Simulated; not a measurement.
Input:

Input:
```yaml
crystal:
  lattice:
    - [2.85552, 0.0, 0.0]
    - [0.0, 2.85552, 0.0]
    - [0.0, 0.0, 3.742771]
  atoms:
    - { symbol: Al, position: [0.5, 0.5, 0.5] }
    - { symbol: Ti, position: [0.0, 0.0, 0.0] }
kpoints:
  mp_grid: { grid: [12, 12, 9] }
hamiltonian:
  xc: r2scan
  pseudopotentials: { kind: paw }
scf:
  occupations: { method: gaussian, width: 0.1 }
relax:
  f_tol: 0.02
  max_steps: 150
  cell: {}
output: { eigenvalues: true }
```

Output (shortened):

```
Pseudopotential: Al, paw, valence charge 3
Pseudopotential: Ti, paw, valence charge 12
Functional definition: r2SCAN
Crystal: 2 atoms, lattice volume = 30.519 Å³
Basis set: ecut = 500 eV, 773 PW (Γ), exchange–correlation on 96×96×120 points (64 copies of the dense FFT grid, shifted against one another)
Bands: 12, of which v1, the nominal top of the filled ones, is band 8 counted from 1 (7 counted from 0)
Symmetry: 16 space group operations
Space group: P4/mmm (ITA 123), of the structure as read, at distance tolerance 3.1e-5 Å
k-points: 140 of 1296
SCF iter   1: F=—  HF=-3045.579350 eV  |F-HF|=—  |Δ(HF+E_count)|=         —  Δρ=9.43e-3  dr2=2.20e-2  dr2_τ=2.08e-2  ethr=1.77e-3  ⟨swp⟩=4.9  Hψ=8474  notcnv=0
preconditioner: auto → none
SCF iter   2: F=—  HF=-3045.613872 eV  |F-HF|=—  |Δ(HF+E_count)|=   3.45e-2  Δρ=3.13e-3  dr2=2.99e-3  dr2_τ=3.77e-4  ethr=1.47e-4  ⟨swp⟩=2.1  Hψ=4239  notcnv=0  defer=32
SCF iter   3: F=—  HF=-3045.613666 eV  |F-HF|=—  |Δ(HF+E_count)|=   2.06e-4  Δρ=1.44e-3  dr2=5.75e-4  dr2_τ=3.70e-5  ethr=1.99e-5  ⟨swp⟩=2.1  Hψ=2078  notcnv=0  defer=32
SCF iter   4: F=—  HF=-3045.613771 eV  |F-HF|=—  |Δ(HF+E_count)|=   1.05e-4  Δρ=5.80e-4  dr2=7.80e-5  dr2_τ=1.28e-5  ethr=3.84e-6  ⟨swp⟩=2.7  Hψ=2612  notcnv=0  defer=32
SCF iter   5: F=—  HF=-3045.613791 eV  |F-HF|=—  |Δ(HF+E_count)|=   2.04e-5  Δρ=1.54e-4  dr2=3.34e-6  dr2_τ=4.96e-7  ethr=5.20e-7  ⟨swp⟩=2.5  Hψ=2337  notcnv=0  defer=32
SCF iter   6: F=-3045.613795 eV  HF=-3045.613795 eV  |F-HF|=2.48e-8  |Δ(HF+E_count)|=   3.48e-6  Δρ=1.49e-5  dr2=2.44e-8  dr2_τ=5.58e-9  ethr=6.67e-10  ⟨swp⟩=3.8  Hψ=6751  notcnv=0
SCF 1 converged in 6 iterations: F = -3045.613795 eV  dr2 = 2.44e-8
relax step   1: F+E_penalty+E_count = -3045.61379470 eV  Δ(F+E_penalty+E_count) = +0.000e0 eV  max|allowed force component| = 0.0 eV/Å  Δτ_max = 0.0000 Å  P = +6.473 GPa  Ω = 30.519 Å³  (6 SCF iters, dr2 threshold 1.00e-7 eV, accepted)
Crystal: 2 atoms, lattice volume = 32.312 Å³
Basis set: ecut = 500 eV, 839 PW (Γ), exchange–correlation on 96×96×120 points (64 copies of the dense FFT grid, shifted against one another)
iter 1 solved again at ethr=1.96e-5 eV; its pass at ethr=3.10e-3 eV (dr2=2.95e-3 eV) is discarded
SCF iter   1: F=—  HF=-3045.627925 eV  |F-HF|=—  |Δ(HF+E_count)|=         —  Δρ=3.04e-3  dr2=2.98e-3  dr2_τ=3.79e-2  ethr=1.96e-5  ⟨swp⟩=1.0  Hψ=11245  notcnv=0
preconditioner: auto → none
SCF iter   2: F=—  HF=-3045.674872 eV  |F-HF|=—  |Δ(HF+E_count)|=   4.69e-2  Δρ=1.82e-3  dr2=1.39e-3  dr2_τ=6.02e-5  ethr=1.96e-5  ⟨swp⟩=2.0  Hψ=3358  notcnv=0
SCF iter   3: F=—  HF=-3045.674834 eV  |F-HF|=—  |Δ(HF+E_count)|=   3.80e-5  Δρ=1.39e-3  dr2=7.75e-4  dr2_τ=3.70e-5  ethr=9.28e-6  ⟨swp⟩=2.5  Hψ=2372  notcnv=0
SCF iter   4: F=—  HF=-3045.674726 eV  |F-HF|=—  |Δ(HF+E_count)|=   1.08e-4  Δρ=2.66e-4  dr2=1.79e-5  dr2_τ=3.79e-6  ethr=5.17e-6  ⟨swp⟩=2.4  Hψ=2265  notcnv=0
SCF iter   5: F=—  HF=-3045.674733 eV  |F-HF|=—  |Δ(HF+E_count)|=   6.43e-6  Δρ=4.27e-5  dr2=4.11e-7  dr2_τ=3.61e-8  ethr=1.19e-7  ⟨swp⟩=2.5  Hψ=2461  notcnv=0
SCF iter   6: F=-3045.674733 eV  HF=-3045.674733 eV  |F-HF|=1.28e-9  |Δ(HF+E_count)|=   2.45e-7  Δρ=6.65e-6  dr2=1.03e-8  dr2_τ=9.95e-10  ethr=1.33e-9  ⟨swp⟩=5.0  Hψ=7088  notcnv=0
SCF 2 converged in 6 iterations: F = -3045.674733 eV  dr2 = 1.03e-8
relax step   2: F+E_penalty+E_count = -3045.67473289 eV  Δ(F+E_penalty+E_count) = -6.094e-2 eV  max|allowed force component| = 0.0 eV/Å  Δτ_max = 0.0000 Å  P = -0.884 GPa  Ω = 32.312 Å³  energy of the carried Pulay correction = -5.702e-4 eV  (6 SCF iters, dr2 …
Crystal: 2 atoms, lattice volume = 32.145 Å³
Basis set: ecut = 500 eV, 807 PW (Γ), exchange–correlation on 96×96×120 points (64 copies of the dense FFT grid, shifted against one another)
iter 1 solved again at ethr=1.56e-5 eV; its pass at ethr=3.10e-3 eV (dr2=2.35e-3 eV) is discarded
SCF iter   1: F=—  HF=-3045.674238 eV  |F-HF|=—  |Δ(HF+E_count)|=         —  Δρ=2.89e-3  dr2=2.42e-3  dr2_τ=1.29e-2  ethr=1.56e-5  ⟨swp⟩=1.0  Hψ=11071  notcnv=0
preconditioner: auto → none
SCF iter   2: F=—  HF=-3045.690652 eV  |F-HF|=—  |Δ(HF+E_count)|=   1.64e-2  Δρ=1.29e-3  dr2=4.17e-4  dr2_τ=4.49e-5  ethr=1.56e-5  ⟨swp⟩=2.0  Hψ=3128  notcnv=0
SCF iter   3: F=—  HF=-3045.690669 eV  |F-HF|=—  |Δ(HF+E_count)|=   1.78e-5  Δρ=7.16e-4  dr2=2.01e-4  dr2_τ=8.28e-6  ethr=2.78e-6  ⟨swp⟩=2.9  Hψ=2709  notcnv=0
SCF iter   4: F=—  HF=-3045.690668 eV  |F-HF|=—  |Δ(HF+E_count)|=   1.42e-6  Δρ=3.74e-4  dr2=4.05e-5  dr2_τ=3.03e-6  ethr=1.34e-6  ⟨swp⟩=2.2  Hψ=2099  notcnv=0
SCF iter   5: F=—  HF=-3045.690671 eV  |F-HF|=—  |Δ(HF+E_count)|=   3.21e-6  Δρ=2.34e-4  dr2=1.51e-5  dr2_τ=4.53e-7  ethr=2.70e-7  ⟨swp⟩=1.0  Hψ=1680  notcnv=0
SCF iter   6: F=—  HF=-3045.690673 eV  |F-HF|=—  |Δ(HF+E_count)|=   1.29e-6  Δρ=7.36e-5  dr2=1.61e-6  dr2_τ=4.22e-8  ethr=1.01e-7  ⟨swp⟩=1.5  Hψ=1864  notcnv=0
SCF iter   7: F=-3045.690673 eV  HF=-3045.690673 eV  |F-HF|=1.68e-8  |Δ(HF+E_count)|=   1.26e-7  Δρ=1.31e-5  dr2=4.89e-8  dr2_τ=1.02e-9  ethr=1.33e-9  ⟨swp⟩=2.6  Hψ=5589  notcnv=0
SCF 3 converged in 7 iterations: F = -3045.690673 eV  dr2 = 4.89e-8
relax step   3: F+E_penalty+E_count = -3045.69067262 eV  Δ(F+E_penalty+E_count) = -1.594e-2 eV  max|allowed force component| = 0.0 eV/Å  Δτ_max = 0.0000 Å  P = -0.151 GPa  Ω = 32.145 Å³  energy of the carried Pulay correction = -5.484e-4 eV  (7 SCF iters, dr2 …
Crystal: 2 atoms, lattice volume = 32.107 Å³
iter 1 solved again at ethr=2.39e-8 eV; its pass at ethr=3.10e-3 eV (dr2=3.59e-6 eV) is discarded
SCF iter   1: F=—  HF=-3045.690674 eV  |F-HF|=—  |Δ(HF+E_count)|=         —  Δρ=1.07e-4  dr2=4.49e-6  dr2_τ=2.33e-5  ethr=2.39e-8  ⟨swp⟩=2.0  Hψ=10440  notcnv=0
preconditioner: auto → none
SCF iter   2: F=—  HF=-3045.690710 eV  |F-HF|=—  |Δ(HF+E_count)|=   3.66e-5  Δρ=4.88e-5  dr2=1.19e-6  dr2_τ=6.55e-8  ethr=2.39e-8  ⟨swp⟩=2.0  Hψ=2744  notcnv=0
SCF iter   3: F=—  HF=-3045.690710 eV  |F-HF|=—  |Δ(HF+E_count)|=   9.59e-8  Δρ=3.72e-5  dr2=3.87e-7  dr2_τ=3.17e-8  ethr=7.95e-9  ⟨swp⟩=2.2  Hψ=2120  notcnv=0
SCF iter   4: F=-3045.690710 eV  HF=-3045.690710 eV  |F-HF|=3.05e-8  |Δ(HF+E_count)|=   1.37e-8  Δρ=1.54e-5  dr2=4.00e-8  dr2_τ=6.01e-9  ethr=6.21e-10  ⟨swp⟩=2.8  Hψ=5783  notcnv=0
SCF 4 converged in 4 iterations: F = -3045.690710 eV  dr2 = 4.00e-8
relax step   4: F+E_penalty+E_count = -3045.69071011 eV  Δ(F+E_penalty+E_count) = -3.749e-5 eV  max|allowed force component| = 0.0 eV/Å  Δτ_max = 0.0000 Å  P = -0.008 GPa  Ω = 32.107 Å³  energy of the carried Pulay correction = -5.380e-4 eV  (4 SCF iters, dr2 …
Crystal: 2 atoms, lattice volume = 32.107 Å³
iter 1 solved again at ethr=1.38e-8 eV; its pass at ethr=3.10e-3 eV (dr2=2.06e-6 eV) is discarded
SCF iter   1: F=—  HF=-3045.691385 eV  |F-HF|=—  |Δ(HF+E_count)|=         —  Δρ=2.13e-4  dr2=1.53e-6  dr2_τ=1.31e-5  ethr=1.38e-8  ⟨swp⟩=2.9  Hψ=13297  notcnv=0
preconditioner: auto → none
SCF iter   2: F=—  HF=-3045.691392 eV  |F-HF|=—  |Δ(HF+E_count)|=   7.29e-6  Δρ=1.04e-4  dr2=4.03e-7  dr2_τ=7.84e-7  ethr=1.02e-8  ⟨swp⟩=2.1  Hψ=2524  notcnv=0
SCF iter   3: F=—  HF=-3045.691395 eV  |F-HF|=—  |Δ(HF+E_count)|=   2.44e-6  Δρ=3.47e-5  dr2=6.64e-7  dr2_τ=2.23e-8  ethr=2.68e-9  ⟨swp⟩=2.0  Hψ=2531  notcnv=0
SCF iter   4: F=—  HF=-3045.691395 eV  |F-HF|=—  |Δ(HF+E_count)|=   1.24e-7  Δρ=9.06e-6  dr2=8.80e-9  dr2_τ=5.82e-9  ethr=2.68e-9  ⟨swp⟩=2.4  Hψ=2371  notcnv=0
SCF iter   5: F=—  HF=-3045.691395 eV  |F-HF|=—  |Δ(HF+E_count)|=   1.56e-8  Δρ=1.94e-6  dr2=3.65e-10  dr2_τ=2.65e-10  ethr=5.86e-11  ⟨swp⟩=2.0  Hψ=2543  notcnv=0
SCF iter   6: F=-3045.691395 eV  HF=-3045.691395 eV  |F-HF|=5.00e-12  |Δ(HF+E_count)|=  5.00e-10  Δρ=2.21e-7  dr2=5.89e-12  dr2_τ=1.69e-12  ethr=1.00e-12  ⟨swp⟩=3.5  Hψ=7194  notcnv=0
SCF 5 converged in 6 iterations: F = -3045.691395 eV  dr2 = 5.89e-12
relax step   5: F+E_penalty+E_count = -3045.69139452 eV  Δ(F+E_penalty+E_count) = -6.844e-4 eV  max|allowed force component| = 0.0 eV/Å  Δτ_max = 0.0000 Å  P =  0.000 GPa  Ω = 32.107 Å³  stress off target by 1.87e-2 GPa  SCF on the basis re-selected at this …
basis re-selected at this cell: Δ(F+E_penalty+E_count) = -6.844e-4 eV, ΔP = +0.008 GPa vs the last step
the relaxation is at rest under the 16 symmetry operations that the run kept from its start: a minimum is not shown …
SCF converged after 6 iterations
Free energy (F): -3045.691395 eV
Harris-Foulkes:  -3045.691395 eV  (|F-HF|=5.00e-12)
Internal energy: -3045.684346 eV  (E = F + TS)
E sigma→0 (E₀):  -3045.687870 eV
Entropy (-TS):   -0.007049 eV (-3.524 meV/atom)
Fermi energy:    11.095535 eV
--- Per-component energies (eV) ---
  E_band       = -176.763249
  E_kinetic    = 297.172183
  E_local      = -1067.838248  (includes V_loc(G=0)·N_el)
  E_nonlocal   = 17.858865
  E_hartree    = 457.457445
  E_xc         = -130.322764
  E_vxc        = -164.824026  (∫ρ·V_xc dr)
  E_paw        = -1530.525044  (= ΣΔE_a)
  E_vpaw       = -184.384571  (= ΣTr[D̂ρ^β])
  E_aug_tail   = 0.000091  (compensation charges beyond the density's cutoff)
  E_vtau       = 10.337577  (kinetic-family band-sum trace: ∫τ·v_τ [+ j·A + Jᵃ·Aᵃ] dr)
  E_ewald      = -1089.173309
  E_core_change = -0.313565  (= ΣΔE_core)
  E_smearing   = -0.007049  (= −TS)
  E_closure    = 0.000000  (closes the sum)
  Σ components = -3045.691395   (vs F -3045.691395, Δ=0.00e0)
  [band-id]    e_kinetic+e_local+e_nonlocal+2·e_hartree+e_vxc+e_vpaw+e_augmentation_tail+e_vtau = -176.763238   (vs E_band -176.763249, Δ=1.07e-5)
--- Forces (eV/Å), atoms counted from 1 ---
  atom   1  Al     0.00000000     0.00000000     0.00000000
  atom   2  Ti     0.00000000     0.00000000     0.00000000
  max |Σ_I F_I| component: 0.0 eV/Å
--- Stress (GPa, compression-positive) ---
        0.009168       0.000000       0.000000
        0.000000       0.009168       0.000000
        0.000000       0.000000      -0.018738
  P = ⅓ Tr σ = -0.0001 GPa (-0.001 kbar)
--- Band table (eV; the first three rows and the last of 140) ---
  k-point 0: bands = ["-47.8621", "-23.2179", "-22.7378", "-22.7378", "1.4759", "9.1352", "10.1393", "10.6546", "13.4828", "13.4828", "14.8175", "17.7724"]
  k-point 1: bands = ["-47.8620", "-23.2202", "-22.7377", "-22.7377", "1.5963", "8.5623", "10.1601", "10.9793", "13.4338", "13.4338", "14.8192", "18.1354"]
  k-point 2: bands = ["-47.8618", "-23.2262", "-22.7375", "-22.7375", "1.9438", "7.4868", "10.2137", "11.4217", "13.3160", "13.3160", "14.8235", "19.0545"]
  k-point 139: bands = ["-47.7373", "-23.1774", "-23.1774", "-23.1086", "8.4723", "8.7183", "8.7183", "13.0668", "13.3643", "14.2800", "15.0897", "15.0897"]
--- Relaxed structure (4 steps of the walk, 4 accepted, 1 SCFs on fresh bases) ---
  F+E_penalty+E_count = -3045.69139452 eV   max|allowed force component| = 0.0 eV/Å   (the final SCF, on the basis selected at the relaxed cell)
  cell:  # Å, volume = 32.1075 Å³
    - [2.8156674762190073, 0.0, 0.0]
    - [0.0, 2.8156674762190073, 0.0]
    - [0.0, 0.0, 4.049892766864508]
  atoms:
    - { symbol: Al, position: [0.49999999999999994, 0.49999999999999994, 0.49999999999999994] }
    - { symbol: Ti, position: [0.0, 0.0, 0.0] }
```

Cost: around 40 core-seconds (rough) on shared cores.

The r²SCAN relaxation kept the symmetry of its start. No spin polarisation was allowed.

Potentials: the later of the program's two PAW sets.

The program is a plane-wave DFT code.
